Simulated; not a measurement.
The cell whose phonons are given is a generated cell of Li: the first start was made by placing the elements on the sites of a structure type, and the end was not matched to a known phase here, so it may be hypothetical. Known forms of Li include space group No. 229.

Phonons of a relaxed structure of Li by density-functional perturbation theory (low response-accuracy setting, no LO–TO term) at Γ and zone-boundary points with q components 0 or ½ of the primitive reciprocal vectors. Calculation: r2SCAN (plane waves to 500 eV, PAW, scalar-relativistic). Γ-centred k-mesh 14×14×8, Fermi–Dirac smearing 0.05 eV. The values are rounded to 5 cm⁻¹; in metals and narrow-gap cells they move by 10 % and more with mesh and smearing.

```
Li
1.0
    1.57095    -2.64522     0.00000
    1.57095     2.64522     0.00000
    0.00000     0.00000     5.05249
Li
2
Direct
  0.32751   0.67249   0.25000
  0.67249   0.32751   0.75000
```

Space group Cmcm (No. 63).

Problem. Is this structure dynamically stable at those wavevectors?

Solution. No instability shows at these points (nothing beyond 15i cm⁻¹, the threshold used here). Other wavevectors were not sampled, so this does not prove stability.

Problem. Give the phonon wavenumbers.

Solution. 
```csv
q,wavenumbers (cm⁻¹; i marks imaginary)
Γ,"0 (×3), 110, 130, 320"
"S (½, 0, 0)","120, 190, 235, 295, 305, 315"
"Y (½, ½, 0)","135, 170, 255, 305, 315, 325"
"Z (0, 0, ½)","80 (×2), 90 (×2), 230 (×2)"
```

No spin polarisation in the result.
